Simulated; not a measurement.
Consider the following.

GaSe:
```cif
data_Ga6Se6
_chemical_formula_sum 'Ga6 Se6'
_space_group_name_H-M_alt 'R3m :H'
_space_group_IT_number 160
_space_group_name_Hall 'R 3 -2"'
_cell_length_a 3.81563
_cell_length_b 3.81563
_cell_length_c 27.30176
_cell_angle_alpha 90.000
_cell_angle_beta 90.000
_cell_angle_gamma 120.000
loop_
_atom_site_label
_atom_site_type_symbol
_atom_site_symmetry_multiplicity
_atom_site_Wyckoff_symbol
_atom_site_fract_x
_atom_site_fract_y
_atom_site_fract_z
_atom_site_occupancy
Ga1 Ga 3 a 0.00000 0.00000 0.04538 1
Ga2 Ga 3 a 0.00000 0.00000 0.95495 1
Se1 Se 3 a 0.00000 0.00000 0.75496 1
Se2 Se 3 a 0.00000 0.00000 0.57870 1
```
(The calculation used a cell of 4 atoms; values per cell refer to that cell.)

This is the PBE-relaxed structure.

### Question
All from PBE in a plane-wave PAW code, unless another level is named. Estimate the hole effective mass.

### Answer
0.32, 1.8, 22 mₑ (principal values).

### Question
Next, the electron effective mass?

### Answer
0.14, 0.14, 0.28 mₑ (principal values).

### Question
What about the formation energy from the elements (no fitted shifts)?

### Answer
-0.59 eV/atom.

### Question
What about the weight of the valence-edge state by species (Voronoi cells)?

### Answer
Se 69 %, Ga 31 %.

### Question
Predict the conduction-band minimum.

### Answer
at T.

The first step of the workflow began from a Materials Project structure, measured or hypothetical; the Crystallography Open Database copy checked does not list it. It is not the phase usual at ambient conditions (space group No. 194). Symmetry was held in the PBE relaxation; its stability against distortions is not shown here. A crystal of weakly bound layers computed without a dispersion correction: the cell and the soft elastic constants depend strongly on that. The references are the lowest solids computed at this level, not always the standard phases. Spin–orbit coupling is left out wherever it is not named.

Potentials: the later of the program's two PAW sets.

Edges and masses are those of Kohn–Sham bands, whose gap is no quasiparticle gap.
